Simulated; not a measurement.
# From formation energies to a reaction energy: Be2B3

All numbers below come from an electronic-structure code, DFT PBE, scalar-relativistic, plane waves, PAW. All cells share a 420 eV cutoff and Γ-centred k meshes spaced at most about 0.3 Å⁻¹ (about 0.25 or finer for metals, 2π included). No spin polarisation.

Energies over the elements count from the elements' standard structures at the same level, with no fitted energy shifts.

All energies are static (0 K, no zero-point motion).

A trial structure of Be2B3 (reached from: P2Rh3 type (P-4m2); relaxed: space group P-4m2 (No. 115), a = 2.938 Å, c = 4.328 Å) has a formation energy of 0.306 eV/atom. It holds B–B nets (shortest 1.73 Å). At its composition the lowest mixture among the elements and 3 reference phases computed alike (others may be missing) consists of these:

```
        phase   source  ΔE_f (eV/atom)
    B (solid)  element           0.000
Be4B (P4/nmm)      COD          -0.016
```

Task: Write the balanced decomposition and find its energy per atom, per formula unit and per mole of formula units.

Result: Balancing Be and B gives 2 Be2B3 → 5 B + Be4B. The left side holds 10 atoms, and the products take 5/10 (B) and 5/10 (Be4B) of them. The mixture therefore lies at 5/10 × (0.000) + 5/10 × (-0.016) = -0.008 eV/atom. The reaction energy is -0.008 − (0.306) = -0.314 eV/atom. Times 5 atoms that is -1.570 eV per Be2B3, and times 96.485 it is -151 kJ per mole of Be2B3. Decomposition is downhill, so the trial structure is unstable against this mixture.
